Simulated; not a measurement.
Data:

GaAs:
```
GaAs
1.0
    6.92705     0.00000     0.00000
    0.00000     6.92705     0.00000
    0.00000     0.00000     6.92705
Ga As
8 8
Direct
  0.34205   0.34205   0.34205
  0.65795   0.65795   0.65795
  0.15795   0.65795   0.84205
  0.84205   0.34205   0.15795
  0.84205   0.15795   0.65795
  0.15795   0.84205   0.34205
  0.65795   0.84205   0.15795
  0.34205   0.15795   0.84205
  0.13997   0.13997   0.13997
  0.86003   0.86003   0.86003
  0.36003   0.86003   0.63997
  0.63997   0.13997   0.36003
  0.63997   0.36003   0.86003
  0.36003   0.63997   0.13997
  0.86003   0.63997   0.36003
  0.13997   0.36003   0.63997
```

This is the PBEsol-relaxed structure.

**Question.** All from plane-wave PAW PBEsol, unless another level is named. Give the electronic character.

**Answer.** no gap, with almost no states at the Fermi level (zero-gap or semimetallic).

**Question.** What about the formation energy from the elements (no fitted shifts)?

**Answer.** -0.20 eV/atom.

**Question.** Predict the gap with spin–orbit coupling.

**Answer.** none (metallic).

Space group Pa-3. The workflow started from a Materials Project entry (that database holds measured and hypothetical structures alike); the Crystallography Open Database copy checked does not list it. It is not the phase usual at ambient conditions (space group No. 216). The cell was relaxed with PBEsol under the symmetry of its start; whether a distortion lowers the energy is not shown. The references are the lowest solids computed at this level, not always the standard phases. Scalar-relativistic: spin–orbit coupling is off unless named, which matters more the heavier the elements.

Potentials: the later of the program's two PAW sets.
